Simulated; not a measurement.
NiO (nearly rock salt, space group No. 166) at seven volumes, PBE (plane waves, PAW), shape and atoms relaxed at each. One row is withheld.

```
V (Å³/atom)  P (GPa)
-----------  -------
8.381          22.57
8.657          13.76
8.934              ?
9.210           0.00
9.486          -5.35
9.762          -9.87
10.039        -13.70
```

Question: Fit the shown pressures and predict the withheld one.

Answer: P = (3/2)B₀(x^(7/2) − x^(5/2))[1 + (3/4)(B′ − 4)(x − 1)] with x = (V₀/V)^(2/3). Least squares on the six rows gives V₀ = 9.210 Å³/atom, B₀ = 193 GPa, B′ = 4.54. At V = 8.934, x = 1.0205 and P = 6.29 GPa. The run itself gave 6.31 GPa.

Space group R-3m (nearly rock salt). The cell lies within 0.08 Å of space group Fm-3m (rock salt), so the lower symmetry may be a remainder of the relaxation or due to the spin order. The PBE relaxation kept the symmetry of its start, as lowered by the spin order. Spin order of the final state: antiferromagnetic, chosen from 4 collinear starts compared on coarse meshes (ties went to the first, and starts can fall back to one state), not a proven ground state. Textbook magnetic order: antiferromagnetic. No Hubbard U is applied.

Potentials: the later of the program's two PAW sets.
